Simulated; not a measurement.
LaSe (rock salt)

```yaml
crystal:
  lattice:
    - [0.00000, 3.05326, 3.05326]
    - [3.05326, 0.00000, 3.05326]
    - [3.05326, 3.05326, 0.00000]
  atoms:
    - { symbol: La, position: [0.00000, 0.00000, 0.00000] }
    - { symbol: Se, position: [0.50000, 0.50000, 0.50000] }
```

The slice is a {110} plane (indices of the conventional cell) through the point (0.000, 0.000, 0.000) (fractional), spanned by u = [100] and v = [1 -1 -1] in vectors of this cell: u (4.32 Å) and v (6.11 Å, at 90° to u). It covers one period; positions are fractions (u, v).

These are PBE (plane waves to 420 eV, PAW, scalar-relativistic) values and carry that method's errors. k mesh 13×13×13. Near the nuclei the fields are pseudised (PAW); where an atom keeps semicore shells as valence, they peak there. LaSe is run without spin polarisation. LaSe was relaxed with its symmetry unable to fall.

What is the ELF at the midpoint of the shortest La–Se line in this plane (3.05 Å)?

0.18.

What is the valence density on the shortest La–Se line in this plane (3.05 Å), at its midpoint?

0.21 e/Å³.

Sketch the electrostatic potential energy of an electron, from the cell's mean on this plane as a map.


```
|xxxx0047887400xxx|
|xxxx0057887500xxx|
|xxx002689986200xx|
|00002578998752000|
|00035789999875300|
|33467899999987643|
|34578999999998754|
|00258999999998520|
|xxx068999999860xx|
|xxxx2788888872xxx|
|xxxx0688888860xxx|
|xxxx0588888850xxx|
|xxxx0688888860xxx|
|xxxx2788888872xxx|
|xxx068999999860xx|
|00258999999998520|
|34578999999998754|
|33467899999987643|
|00035789999875300|
|00002578998752000|
|xxx002689986200xx|
|xxxx0057887500xxx|
|xxxx0047887400xxx|
|xxxx0036886300xxx|
```
Scale: ten equal steps from 0.00 (start of '0') to 8.08 (end of '9'), in the order '0123456789'. Values: electrostatic potential energy of an electron, from the cell's mean, in eV. The map has 17 points along u (one character each, u = 0 at the left) and 24 along v (v = 0 in the bottom row). Points within 1 Å of a nucleus are blanked (x), as the pseudised field means little there. Values under 0 eV are set to 0. The zero, the cell's mean, hangs on the PAW cores.
